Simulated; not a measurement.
# Fields on a plane of ScPt3 (Cu3Au type)

```yaml
crystal:
  lattice:
    - [4.00578, 0.00000, 0.00000]
    - [0.00000, 4.00578, 0.00000]
    - [0.00000, 0.00000, 4.00578]
  atoms:
    - { symbol: Sc, position: [0.00000, 0.00000, 0.00000] }
    - { symbol: Pt, position: [0.50000, 0.50000, 0.00000] }
    - { symbol: Pt, position: [0.00000, 0.50000, 0.50000] }
    - { symbol: Pt, position: [0.50000, 0.00000, 0.50000] }
```

The slice is a {100} plane (indices of the conventional cell) through the point (0.000, 0.500, 0.500) (fractional), spanned by u = [100] and v = [010] in vectors of this cell: u (4.01 Å) and v (4.01 Å, at 90° to u). It covers one period; positions are fractions (u, v).

Atoms on it: Pt at (0.00, 0.00); Pt at (0.50, 0.50).

Computed with PBE (plane waves to 420 eV, PAW, scalar-relativistic). k mesh 12×12×12. Near the nuclei the fields are pseudised (PAW); where an atom keeps semicore shells as valence, they peak there. ScPt3 is run without spin polarisation. ScPt3 was relaxed with its symmetry unable to fall. Spin-orbit coupling is left out, though Pt is heavy.

```
|xxx963210000012369xx|
|xx97532110001123579x|
|98753222111112223578|
|66432332222222332346|
|43323332334332333233|
|33333323567653233333|
|22333235799975323332|
|222333479xxx97433322|
|11223368xxxxx8633221|
|11223469xxxxx9643221|
|11223368xxxxx8633221|
|222333479xxx97433322|
|22333235799975323332|
|33333323567653233333|
|43323332334332333233|
|66432332222222332346|
|98753222111112223578|
|xx97532110001123579x|
|xxx963210000012369xx|
|xxx974210000012479xx|
```
Scale: ten equal steps from 0.12 (start of '0') to 0.66 (end of '9'), in the order '0123456789'. Values: electron localisation function (ELF). The map has 20 points along u (one character each, u = 0 at the left) and 20 along v (v = 0 in the bottom row). Points within 0.5 Å of a nucleus are blanked (x), as the pseudised field means little there.

```
|9999997766332211000000000011223366779999|
|9999887755332211000000000011223355778899|
|8877775544221111111111111111112244557777|
|6655554433222211222222222211222233445555|
|4433332222222222333344333322222222223333|
|2222222222223344556666665544332222222222|
|1111111122224455777788777755442222111111|
|0000111122335577889999998877553322111100|
|0000001122335577999999999977553322110000|
|0000001122446688999999999988664422110000|
|0000001122335577999999999977553322110000|
|0000111122335577889999998877553322111100|
|1111111122224455777788777755442222111111|
|2222222222223344556666665544332222222222|
|4433332222222222333344333322222222223333|
|6655554433222211222222222211222233445555|
|8877775544221111111111111111112244557777|
|9999887755332211000000000011223355778899|
|9999997766332211000000000011223366779999|
|9999998866442211000000000011224466889999|
```
Scale: ten equal steps from -0.91 (start of '0') to 1.08 (end of '9'), in the order '0123456789'. Values: log₁₀ of the valence density in e/Å³. The map has 20 points along u (two characters each, u = 0 at the left) and 20 along v (v = 0 in the bottom row). The scale is logarithmic, as a density can span decades between atoms and voids.

The density on the Pt–Pt line (2.83 Å) at its midpoint is 0.36 e/Å³. The ELF at that point comes out as 0.31.
